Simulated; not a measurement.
A starting guess for Li2S:

```xyz
3
Lattice="0.0000 2.8615 2.8615 2.8615 0.0000 2.8615 2.8615 2.8615 0.0000" Properties=species:S:1:pos:R:3 pbc="T T T"
Li     1.4307     1.4307     1.4307
Li     4.2923     4.2923     4.2923
S      0.0000     0.0000     0.0000
```

Task: What pressure does PBEsol (plane waves, PAW) find here?

Result: -1.4 GPa.

Task: Cell and atoms are relaxed under the start's symmetry. What changes?

Result: The volume shrinks by 3.6 % and the energy changes by -2 meV/atom; space group Fm-3m. Structure at the end of this relaxation, on a 7×7×7 k-mesh:
```xyz
3
Lattice="0.0000 2.8268 2.8268 2.8268 0.0000 2.8268 2.8268 2.8268 0.0000" Properties=species:S:1:pos:R:3 pbc="T T T"
Li     1.4134     1.4134     1.4134
Li     4.2403     4.2403     4.2403
S      0.0000     0.0000     0.0000
```

The PBEsol relaxation kept the symmetry of its start.

Potentials: the later of the program's two PAW sets.
